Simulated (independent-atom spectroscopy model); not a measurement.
Calculated: specular X-ray reflectivity by Parratt recursion with Névot-Croce roughness and Henke factors; no beam divergence or background; θ is the grazing angle of incidence, not 2θ. Photon energy 8047.8 eV (λ = 1.5406 Å).

Question: A film of Sc lies on InP (density 4.81 g/cm³, roughness 0.61 nm). What thickness, density and surface roughness give this curve?

(θ (°), log₁₀ R): (0.090, -0.03), (0.130, -0.04), (0.170, -0.07), (0.210, -0.12), (0.250, -0.42), (0.290, -0.57), (0.330, -1.11), (0.370, -3.62), (0.410, -1.85), (0.450, -1.82), (0.490, -2.32), (0.530, -3.78), (0.570, -2.72), (0.610, -2.53), (0.650, -2.81), (0.690, -3.78), (0.730, -3.69), (0.770, -3.16), (0.810, -3.21), (0.850, -3.72), (0.890, -5.21), (0.930, -3.90), (0.970, -3.66), (1.010, -3.87), (1.050, -4.68), (1.090, -5.04), (1.130, -4.24), (1.170, -4.18), (1.210, -4.54), (1.250, -5.98), (1.290, -5.10), (1.330, -4.65), (1.370, -4.72), (1.410, -5.26), (1.450, -7.15), (1.490, -5.34), (1.530, -5.09), (1.570, -5.29), (1.610, -6.04), (1.650, -6.48), (1.690, -5.67), (1.730, -5.58), (1.770, -5.88), (1.810, -6.82), (1.850, -6.52), (1.890, -6.06), (1.930, -6.09), (1.970, -6.51), (2.010, -7.30), (2.050, -6.76)

Answer: The curve was made with thickness 23.2 nm, density 2.74 g/cm³ and roughness 0.8 nm. In a fit the fringe spacing fixes the thickness, the fringe contrast the density (the film is lighter than the substrate, whose critical angle can dominate), and the decay at high angle the roughness. Three successive clear minima on this grid, from 1.65° to 2.01°, give λ/(2Δsin θ) ≈ 25 nm without a refraction correction.
